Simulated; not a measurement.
GaN (wurtzite, space group No. 186) at seven volumes, PBEsol in a plane-wave PAW code, shape and atoms relaxed at each. One row is withheld.

| V (Å³/atom) | P (GPa) | gap on the k-mesh (eV) |
|---|---|---|
| 10.350 | ? | ? |
| 10.691 | 13.32 | 2.28 |
| 11.032 | 6.12 | 2.08 |
| 11.373 | -0.01 | 1.88 |
| 11.715 | -5.22 | 1.68 |
| 12.056 | -9.65 | 1.49 |
| 12.397 | -13.41 | 1.31 |

Task: Fit the shown pressures and predict the withheld one.

Result: Third-order Birch–Murnaghan: P = (3/2)B₀(x^(7/2) − x^(5/2))[1 + (3/4)(B′ − 4)(x − 1)] with x = (V₀/V)^(2/3). Least squares on the six rows gives V₀ = 11.373 Å³/atom, B₀ = 188.0 GPa, B′ = 4.41. At V = 10.350, x = 1.0649 and P = 21.83 GPa. The run itself gave 21.78 GPa.

Task: Do the same for the gap.

Result: A parabola in y = ln(V/V₀) gives E_g = 1.88 + (-6.6)y + (0)y² eV; at y = -0.0943 that is 2.49 eV. The run gave 2.50 eV.

Space group P6_3mc (wurtzite). The cell was relaxed with PBEsol under the symmetry of its start. Scalar-relativistic: spin–orbit coupling is off unless named, which matters more the heavier the elements.

Potentials: the earlier of the program's two PAW sets. The files were generated under PBE; for other functionals the program regenerates the frozen cores, and for LDA and PBEsol the local potential too.
